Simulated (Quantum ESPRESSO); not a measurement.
Quadrupole interaction in Li₃P

```yaml
crystal:
  lattice:
    - [4.21927, 0.00000, 0.00000]
    - [-2.10963, 3.65400, 0.00000]
    - [0.00000, 0.00000, 7.54706]
  atoms:
    - { symbol: Li, position: [0.00000, 0.00000, 0.25000] }
    - { symbol: Li, position: [0.00000, 0.00000, 0.75000] }
    - { symbol: Li, position: [0.33333, 0.66667, 0.58360] }
    - { symbol: Li, position: [0.66667, 0.33333, 0.41640] }
    - { symbol: Li, position: [0.66667, 0.33333, 0.08360] }
    - { symbol: Li, position: [0.33333, 0.66667, 0.91640] }
    - { symbol: P, position: [0.33333, 0.66667, 0.25000] }
    - { symbol: P, position: [0.66667, 0.33333, 0.75000] }
```
The geometry is a computed Materials Project entry, not a measured one. It is Li3P in P6₃/mmc; whether this form has been observed was not checked. Stability against distortions was not tested.

Computed: field gradients by the PAW reconstruction of the field gradient on a scalar-relativistic PBE ground state (a modified build of Quantum ESPRESSO, JTH datasets), 20 Ha, k-mesh 6×6×3 through Γ.

```json
[
 {"site": "Li1 (atoms 1, 2)", "site symmetry": "-6m2", "Vzz (a.u.)": "0.033", "η_Q": "0.00", "∣C_Q∣ (MHz)": "0.31 (⁷Li)"},
 {"site": "Li2 (atoms 3, 4, 5, 6)", "site symmetry": "3m", "Vzz (a.u.)": "under 0.02", "η_Q": "–", "∣C_Q∣ (MHz)": "under 0.19 (⁷Li)"},
 {"site": "P (atoms 7, 8)", "site symmetry": "-6m2", "Vzz (a.u.)": "0.133", "η_Q": "0.00", "∣C_Q∣ (MHz)": "–"}
]
```

Quadrupole moments taken as inputs (sizes, barn, from the tables of PySCF and pymatgen): ⁷Li 0.0401.

Principal values are ordered |Vxx| ≤ |Vyy| ≤ |Vzz|, η = (Vxx − Vyy)/Vzz, and C_Q = eQVzz/h is given by its size. Cores are frozen. Against all-electron runs on small test molecules, this scheme's |Vzz| missed by +6 % on Li. P had no test against all-electron runs.
